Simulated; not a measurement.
BN (wurtzite, space group No. 186) at seven volumes, plane-wave PAW HSE06, shape and atoms relaxed at each. One row is withheld.

| V (Å³/atom) | P (GPa) | gap on the k-mesh (eV) |
|---|---|---|
| 5.305 | 45.13 | 6.31 |
| 5.480 | 27.93 | 6.38 |
| 5.655 | 13.00 | 6.45 |
| 5.830 | 0.00 | 6.52 |
| 6.005 | -11.31 | 6.57 |
| 6.180 | ? | ? |
| 6.355 | -29.74 | 6.67 |

Problem. Fit the shown pressures and predict the withheld one.

Solution. P = (3/2)B₀(x^(7/2) − x^(5/2))[1 + (3/4)(B′ − 4)(x − 1)] with x = (V₀/V)^(2/3). Least squares on the six rows gives V₀ = 5.830 Å³/atom, B₀ = 403 GPa, B′ = 3.62. At V = 6.180, x = 0.9619 and P = -21.14 GPa. The run itself gave -21.15 GPa.

Problem. Do the same for the gap.

Solution. A parabola in y = ln(V/V₀) gives E_g = 6.51 + (2.0)y + (-2)y² eV; at y = 0.0583 that is 6.62 eV. The run gave 6.62 eV.

Space group P6_3mc (wurtzite). The HSE06 relaxation kept the symmetry of its start.

Potentials: the later of the program's two PAW sets.
